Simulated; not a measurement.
TiP (CsCl type), relaxed and computed with several functionals (plane waves, PAW).

```json
[
 {"functional": "PBE", "a (Å)": "___", "ΔH_f (eV/atom)": "___", "B₀ by P(V) fit (GPa)": "___"},
 {"functional": "PBEsol", "a (Å)": "3.039", "ΔH_f (eV/atom)": "-0.83", "B₀ by P(V) fit (GPa)": "152"},
 {"functional": "r²SCAN", "a (Å)": "3.073", "ΔH_f (eV/atom)": "-0.74", "B₀ by P(V) fit (GPa)": "145"}
]
```

Fill in the missing entries.


- PBE, a (Å): 3.076
- PBE, ΔH_f (eV/atom): -0.74
- PBE, B₀ by P(V) fit (GPa): 139

Constructed cells (a structure type filled with these elements, in neither database checked): TiP, CsCl type. Unstable at this level: TiP, CsCl type with PBEsol; TiP, CsCl type with r²SCAN. All cells were relaxed under the symmetry of their starts (and spin orders); stability against distortions was not tested throughout. Named crystals with no word on spin ran without spin polarisation.

Potentials: the earlier of the program's two PAW sets. The files were generated under PBE; for other functionals the program regenerates the frozen cores, and for LDA and PBEsol the local potential too.

The program is a plane-wave DFT code.

Formation energies count from the lowest solids of the elements computed at the same level, not from gases.
